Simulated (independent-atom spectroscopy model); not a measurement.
Calculated for a thin film: kinematic factor at the mean atomic weight, Rutherford cross section in the laboratory frame with L'Ecuyer screening, area = atoms × cross section. Energy loss, isotope splitting and nuclear resonances are left out, resolution is ideal, and atoms about as light as the ion give no peak. Conditions: 2 MeV ⁴He ions, scattering angle 160°.

Question: Which composition gives this spectrum?

| energy (keV) | relative intensity |
| --- | --- |
| 1011 | 2.5 |
| 1288 | 24.7 |
| 1823 | 100.0 |

In this model the signal per atom, relative to the largest, is 0.0250 for the peak at 1011, 0.0618 for the peak at 1288, 1.00 for the peak at 1823.

A. Na₂Er₂Cl₃
B. Na₃ErCl₆
C. NaErCl₄
D. Na₂Er₂Cl₅

Answer: C. Assignments: 1011 Na, 1288 Cl, 1823 Er. Intensity over signal per atom gives Na 2.5/0.0250 ≈ 100, Cl 24.7/0.0618 ≈ 400, Er 100.0/1.00 ≈ 100, in the ratio 1 : 4 : 1.
